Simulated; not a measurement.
In DFT-PBE with PAW potentials, GaSe in the hexagonal phase (P6_3mc; Pearson symbol hP16) relaxes to a = 3.816 Å, c = 36.502 Å. Ga on 2b has 3 nearest neighbours from 2.50 Å (trigonal pyramidal); Ga on 2a has 3 nearest neighbours from 2.50 Å (trigonal pyramidal); Ga on 2b has 3 nearest neighbours from 2.50 Å (trigonal pyramidal); Ga on 2a has 3 nearest neighbours from 2.50 Å (trigonal pyramidal). Against the elements it lies at -0.59 eV/atom, with no fitted shifts.

The Kohn–Sham gap is 1.34 eV (smallest direct gap 1.37 eV). The valence maximum lies on the K–Γ line, 86 % of the way from K and the conduction minimum at Γ.

The first step of the workflow began from a Materials Project structure, measured or hypothetical; the Crystallography Open Database files this formula in space group No. 186, but the cells were not matched. It is not the phase usual at ambient conditions (space group No. 194). The PBE relaxation kept the symmetry of its start; whether a distortion lowers the energy is not shown. The volume lies over 15 % above that of the usual cell of this phase: another minimum, or an error of the functional. A crystal of weakly bound layers computed without a dispersion correction: the cell and the soft elastic constants depend strongly on that. The references are the lowest solids computed at this level, not always the standard phases. Spin–orbit coupling is left out wherever it is not named.

Potentials: the earlier of the program's two PAW sets.
